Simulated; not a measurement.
# Co: forces and stress

Structure: Co in a typed cell, space group P6_3/mmc, 2 atoms, 10.53 Å³ an atom.

```
CELL_PARAMETERS angstrom
2.46528 0.00000 0.00000
-1.23264 2.13500 0.00000
0.00000 0.00000 4.00165
ATOMIC_POSITIONS crystal
Co 0.33333 0.66667 0.25000
Co 0.66667 0.33333 0.75000
```

DFT with all electrons, LAPW (development build of 0.2); r2SCAN, scalar-relativistic, point nuclei, basis target 0.025 meV an atom. Sampling: 6×6×4 Γ-centred k-points, Fermi–Dirac smearing of 0.0612 eV. Collinear spin, started from 1.8, 1.8 μB on the atoms as listed. The k mesh is on the coarse side. The magnetic state is the lowest met from this start; another order may lie lower. Atoms are numbered as listed.

(1) What stress does this run give? Where do the moments end?

Results:

(1) 
All forces vanish by symmetry or stay under 0.004 eV/Å.

Stress tensor (GPa, compression positive), pressure 0.65 GPa:
```
-1.11  0.00  0.00
 0.00 -1.11  0.00
 0.00  0.00  4.17
```

Absolute spin moment 4.01 μB a cell, net 3.37; in the spheres Co1 1.78, Co2 1.78.

The r2SCAN single point behind this (2 atoms in its input) needed 3 min (wall time) on one thread (processor not recorded). Launch command: `dft run in.yaml --backend cpu --pin off --plain --threads 1 --events-out e.ndjson --runs-dir o`. The host was shared, so the time is rough.
